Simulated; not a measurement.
K$_{2}$O (anti-fluorite, Fm-3m), a = b = c = 6.335 Å, α = β = γ = 90.00°; the cell used has 3 atoms.

Relaxed with PBEsol. PBEsol in a plane-wave PAW code gives a gap of 1.87 eV.

Question: What gap does HSE06 give on the same cell (PAW)?

Answer: 3.21 eV, 1.34 eV more. The hybrid was solved on a coarser mesh and at special points; its gap is the smallest among all of these.

| k | v1 PBEsol | c1 PBEsol | v1 HSE06 | c1 HSE06 |
|---|---|---|---|---|
| Γ | -0.55 | 1.87 | -0.54 | 3.21 |
| X | 0.00 | 3.23 | ? | ? |
| L | -0.23 | 4.06 | ? | ? |
| W | -0.01 | 3.42 | ? | ? |
| K | -0.07 | 3.39 | ? | ? |

Question: Top valence (v1) and lowest conduction level (c1) in eV from each method's valence maximum (which need not be a listed point): supply the withheld HSE06 values.

Answer: 
- X, v1 HSE06: 0.00
- X, c1 HSE06: 4.62
- L, v1 HSE06: -0.23
- L, c1 HSE06: 5.47
- K, v1 HSE06: -0.07
- K, c1 HSE06: 4.79
- W, v1 HSE06: -0.01
- W, c1 HSE06: 4.81

Cost on shared cores: the PBEsol run (SCF on a 8×8×8 mesh, then bands and DOS) roughly 13 core-seconds, the HSE06 run (SCF on 6×6×6, then a few points) roughly 2.1 core-minutes; the tasks are unlike.

The PBEsol relaxation kept the symmetry of its start; of distortions, only those at the zone centre were tested.

Potentials: the later of the program's two PAW sets.
